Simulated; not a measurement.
A run. Input:

Input:
```yaml
crystal:
  lattice:
    - [3.4290170756, 0.0, 0.0]
    - [-1.7145085378, 2.9696158975, 0.0]
    - [0.0, 0.0, 7.4025348816]
  atoms:
    - { symbol: B, position: [0.0, 0.5, 0.3333333333] }
    - { symbol: B, position: [0.5, 0.5, 0.6666666667] }
    - { symbol: B, position: [0.5, 0.0, 0.0] }
    - { symbol: As, position: [0.0, 0.5, 0.8333333333] }
    - { symbol: As, position: [0.5, 0.5, 0.1666666667] }
    - { symbol: As, position: [0.5, 0.0, 0.5] }
kpoints:
  mp_grid: { grid: [9, 9, 4] }
  band_path:
    path:
      - [[0.0, 0.0, 0.0], [0.5, 0.0, 0.0], [0.3333333333, 0.3333333333, 0.0], [0.0, 0.0, 0.0], [0.0, 0.0, 0.5], [0.5, 0.0, 0.5], [0.3333333333, 0.3333333333, 0.5], [0.0, 0.0, 0.5]]  # Γ-M-K-Γ-A-L-H-A
      - [[0.5, 0.0, 0.5], [0.5, 0.0, 0.0]]  # L-M
      - [[0.3333333333, 0.3333333333, 0.5], [0.3333333333, 0.3333333333, 0.0]]  # H-K
      - [VBM, CBM]
    npoints: 12
basis: { xc_grid: 2 }
hamiltonian:
  xc: pbesol
  pseudopotentials: { paw: { folder: ./paw }, kind: paw }
scf:
  n_extra_bands: 12
  convergence: { dr2_threshold: 0.0000000001 }
  occupations: { method: fixed }
checkpoint: { write: static.run }
output:
  forces: true
  stress: true
  eigenvalues: true
  cutoff_correction: 700 eV
  dos:
    e_range: [-15.0, 12.0]
    de: 0.05
    nscf_kmesh: { grid: [14, 14, 6] }
    projected: { site_lists: { cell: [As, B] } }
```

Output (shortened):

```
Pseudopotential: B, paw, valence charge 3
Pseudopotential: As, paw, valence charge 15
Functional definition: PBEsol
Crystal: 6 atoms, lattice volume = 75.379 Å³
Basis set: ecut = 420 eV, 1453 PW (Γ), exchange–correlation on 48×48×100 points (8 copies of the dense FFT grid, shifted against one another)
Bands: 39, of which v1, the nominal top of the filled ones, is band 27 counted from 1 (26 counted from 0)
Symmetry: 12 space group operations
Space group: P6422 (ITA 181), of the structure as read, at distance tolerance 4.2e-5 Å
k-points: 36 of 324 (time reversal used)
SCF iter   1: F=—  HF=-14895.993693 eV  |F-HF|=—  |Δ(HF+E_count)|=         —  Δρ=6.72e-2  dr2=4.02e0  ethr=3.10e-3  ⟨swp⟩=4.4  Hψ=4886  notcnv=0  defer=332
preconditioner: auto → Resta (q_TF=auto, 2.581 Å⁻¹)
SCF iter   2: F=—  HF=-14895.002083 eV  |F-HF|=—  |Δ(HF+E_count)|=   9.92e-1  Δρ=2.95e-2  dr2=5.73e-1  ethr=3.10e-3  ⟨swp⟩=2.1  Hψ=1979  notcnv=0  defer=290
SCF iter   3: F=—  HF=-14894.853173 eV  |F-HF|=—  |Δ(HF+E_count)|=   1.49e-1  Δρ=8.37e-3  dr2=3.81e-2  ethr=1.06e-3  ⟨swp⟩=2.7  Hψ=2049  notcnv=0  defer=339
SCF iter   4: F=—  HF=-14894.844255 eV  |F-HF|=—  |Δ(HF+E_count)|=   8.92e-3  Δρ=1.96e-3  dr2=3.04e-3  ethr=7.06e-5  ⟨swp⟩=2.0  Hψ=2257  notcnv=0  defer=357
SCF iter   5: F=—  HF=-14894.842584 eV  |F-HF|=—  |Δ(HF+E_count)|=   1.67e-3  Δρ=5.01e-4  dr2=1.13e-4  ethr=5.63e-6  ⟨swp⟩=2.0  Hψ=2256  notcnv=0  defer=358
SCF iter   6: F=—  HF=-14894.842628 eV  |F-HF|=—  |Δ(HF+E_count)|=   4.42e-5  Δρ=7.00e-5  dr2=3.33e-6  ethr=2.09e-7  ⟨swp⟩=3.0  Hψ=2256  notcnv=0  defer=357
SCF iter   7: F=—  HF=-14894.842616 eV  |F-HF|=—  |Δ(HF+E_count)|=   1.20e-5  Δρ=9.86e-6  dr2=3.90e-8  ethr=6.17e-9  ⟨swp⟩=2.1  Hψ=1818  notcnv=0  defer=194
SCF iter   8: F=—  HF=-14894.842616 eV  |F-HF|=—  |Δ(HF+E_count)|=   1.25e-8  Δρ=1.07e-6  dr2=3.62e-10  ethr=7.21e-11  ⟨swp⟩=2.3  Hψ=1901  notcnv=0  defer=194
SCF iter   9: F=-14894.842616 eV  HF=-14894.842616 eV  |F-HF|=3.64e-12  |Δ(HF+E_count)|=  6.37e-11  Δρ=1.26e-7  dr2=9.34e-12  ethr=1.00e-12  ⟨swp⟩=10.6  Hψ=7597  notcnv=0
SCF 1 converged in 9 iterations: F = -14894.842616 eV  dr2 = 9.34e-12
NSCF: frozen V_eff on 28 k-points
NSCF: frozen V_eff on 28 k-points
NSCF: frozen V_eff on 28 k-points
NSCF: frozen V_eff on 16 k-points
NSCF: frozen V_eff on 9 k-points
NSCF: frozen V_eff on 8 k-points
NSCF: frozen V_eff on 8 k-points
NSCF: frozen V_eff on 8 k-points
NSCF: frozen V_eff on 8 k-points
NSCF: frozen V_eff on 124 k-points
NSCF: frozen V_eff on 96 k-points
SCF converged after 9 iterations
Free energy (F): -14894.842616 eV
Harris-Foulkes:  -14894.842616 eV  (|F-HF|=3.64e-12)
Internal energy: -14894.842616 eV  (E = F + TS)
E sigma→0 (E₀):  -14894.842616 eV
Estimated correction to a cutoff of 700 eV: -0.005020 eV
Fermi energy:    12.365347 eV
--- Per-component energies (eV) ---
  E_band       = -594.787690
  E_kinetic    = 436.694922
  E_local      = -5544.622061  (includes V_loc(G=0)·N_el)
  E_nonlocal   = -1147.267664
  E_hartree    = 3174.755268
  E_xc         = -307.802592
  E_vxc        = -337.036141  (∫ρ·V_xc dr)
  E_paw        = -6141.121108  (= ΣΔE_a)
  E_vpaw       = -352.067264  (= ΣTr[D̂ρ^β])
  E_aug_tail   = -0.000014  (compensation charges beyond the density's cutoff)
  E_ewald      = -5368.422790
  E_core_change = 2.943423  (= ΣΔE_core)
  E_smearing   =  0.000000  (= −TS)
  E_closure    =  0.000000  (closes the sum)
  Σ components = -14894.842616   (vs F -14894.842616, Δ=0.00e0)
  [band-id]    e_kinetic+e_local+e_nonlocal+2·e_hartree+e_vxc+e_vpaw+e_augmentation_tail = -594.787686   (vs E_band -594.787690, Δ=4.76e-6)
--- Forces (eV/Å), atoms counted from 1 ---
  atom   1  B      0.00000000     0.00000000     0.00000000
  atom   2  B      0.00000000     0.00000000     0.00000000
  atom   3  B      0.00000000     0.00000000     0.00000000
  atom   4  As     0.00000000     0.00000000     0.00000000
  atom   5  As     0.00000000     0.00000000     0.00000000
  atom   6  As     0.00000000     0.00000000     0.00000000
  max |Σ_I F_I| component: 4.78e-17 eV/Å
--- Stress (GPa, compression-positive) ---
       -0.002379       0.000000       0.000000
        0.000000      -0.002379       0.000000
        0.000000       0.000000       0.011426
  P = ⅓ Tr σ = 0.0022 GPa (0.022 kbar)
--- Band table (eV; the first three rows and the last of 36) ---
  k-point 0: bands = ["-24.0983", "-24.0983", "-24.0781", "-24.0781", "-24.0757", "-24.0719", "-24.0658", "-24.0616", "-24.0616", "-24.0616", "-24.0610", "-24.0580", "-24.0580", "-24.0537", "-24.0537", "-4.0979", "-1.6745", "-1.6745", "5.8076", "5.8076", …
  k-point 1: bands = ["-24.1055", "-24.0886", "-24.0782", "-24.0773", "-24.0763", "-24.0730", "-24.0664", "-24.0636", "-24.0616", "-24.0613", "-24.0603", "-24.0601", "-24.0567", "-24.0553", "-24.0515", "-3.9434", "-2.7187", "-0.4244", "3.8294", "7.9555", …
  k-point 2: bands = ["-24.1081", "-24.0790", "-24.0790", "-24.0774", "-24.0774", "-24.0767", "-24.0650", "-24.0650", "-24.0646", "-24.0600", "-24.0600", "-24.0593", "-24.0593", "-24.0543", "-24.0507", "-3.4815", "-3.4815", "0.4555", "2.6973", "8.5437", …
  k-point 35: bands = ["-24.0973", "-24.0973", "-24.0902", "-24.0735", "-24.0732", "-24.0732", "-24.0615", "-24.0583", "-24.0583", "-24.0559", "-24.0559", "-24.0557", "-24.0526", "-24.0509", "-24.0509", "-0.4676", "0.2427", "0.2427", "2.4447", "4.4542", …
```

Cost: about 30 core-seconds (a rough figure) on shared cores.

Space group P6_422. The start of the workflow was typed in or built on a structure type; neither database checked (COD, Materials Project) lists it. It is not the phase usual at ambient conditions (space group No. 216). The PBEsol relaxation kept the symmetry of its start; of distortions, only those at the zone centre were tested. Its formation energy is positive at this level, so the cell may be metastable or incomplete. Spin–orbit coupling is left out wherever it is not named.

Potentials: the earlier of the program's two PAW sets. The files were generated under PBE; for other functionals the program regenerates the frozen cores, and for LDA and PBEsol the local potential too.

The program is a plane-wave DFT code.
